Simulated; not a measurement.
Calculated with an electronic-structure code: YAu, relaxation

The input file (plane waves):

```yaml
crystal:
  lattice:
    - [3.481451, 0.0, 0.0]
    - [0.0, 3.481451, 0.0]
    - [0.0, 0.0, 3.481451]
  atoms:
    - { symbol: "Y", position: [0.5, 0.5, 0.5] }
    - { symbol: Au, position: [0.0, 0.0, 0.0] }
  symmetry: { tolerance: 0.0003 }
kpoints:
  mp_grid: { grid: [10, 10, 10], shift: [0, 0, 0] }
magnetization:
  spin_polarized: false
scf:
  occupations: { method: fermi_dirac }
  lower_state_search: "off"
hamiltonian:
  pseudopotentials: { kind: paw }
  xc: r2scan
basis:
  ecutwfc: 500
  fft_grid_basis: typed
relax:
  max_steps: 80
  cell: { p_target: 0.0 }
output:
  forces: true
  stress: true
  eigenvalues: true
  bader: true
  populations: true
  elf: true
  write_potential: true
  volumetric_format: npy
  dos:
    e_range: [-12, 8]
    de: 0.05
    projected: { site_lists: { Au: [Au], "Y": ["Y"] } }
  write_density: true
checkpoint:
  read: saved_state
```

The command:

```bash
dft run input.yaml --threads 2 --pin off --max-ram 2560MiB --backend cpu --events-out ev --progress --plain --runs-dir out
```

Origin of the cell: a known structure type with other elements, at an estimated volume, so it need not be a known compound.

The smearing width isn't typed, so it takes its default of 0.1 eV.

The saved state is a converged single point of the same cell.

Steps («new basis» is an SCF on plane waves selected anew at the same cell):

```
step  ΔF (meV/atom)  max force component (eV/Å)  P (GPa)  volume (Å³)  SCF iterations   step was
   1            0.0                       0.000    10.35        42.20               6   accepted
   2          -39.8                       0.000    -4.42        48.67               7   accepted
   3          -57.9                       0.000    -0.74        46.54               6   accepted
   4          -58.4                       0.000     0.07        46.13               5   accepted
   5          -58.4                       0.000     0.00        46.17               4   accepted
   6          -59.2                       0.000     0.01        46.17               8  new basis
```

Before:

Space group Pm-3m (No. 221); the run's cell has a = 3.481 Å, b = 3.481 Å, c = 3.481 Å, α = 90.00°, β = 90.00°, γ = 90.00°. Shortest distances: Au–Y 3.02 Å, Y–Y 3.48 Å, Au–Au 3.48 Å.

The relaxed structure.

Space group Pm-3m (No. 221); the run's cell has a = 3.587 Å, b = 3.587 Å, c = 3.587 Å, α = 90.00°, β = 90.00°, γ = 90.00°. Shortest distances: Au–Y 3.11 Å, Y–Y 3.59 Å, Au–Au 3.59 Å.

```xyz
2
Lattice="3.5873 0.0000 0.0000 0.0000 3.5873 0.0000 0.0000 0.0000 3.5873" Properties=species:S:1:pos:R:3 pbc="T T T"
Y     1.7937    1.7937    1.7937
Au    0.0000    0.0000    0.0000
```

| Quantity | Value |
| --- | --- |
| Free energy lowered by | 59.2 meV/atom |
| Volume change | 9.40 % |
| Final pressure | 0.01 GPa |
| Relaxation steps listed | 6 |

Caveats: no spin-orbit coupling, though heavy elements are present; the relaxation held the start's symmetry, so the end may be a saddle point.

Time: 29 s on 2 threads of Intel(R) Xeon(R) CPU @ 2.80GHz (Skylake/Cascade Lake), with other jobs on the host, peak memory 0.55 GiB, from a saved density.
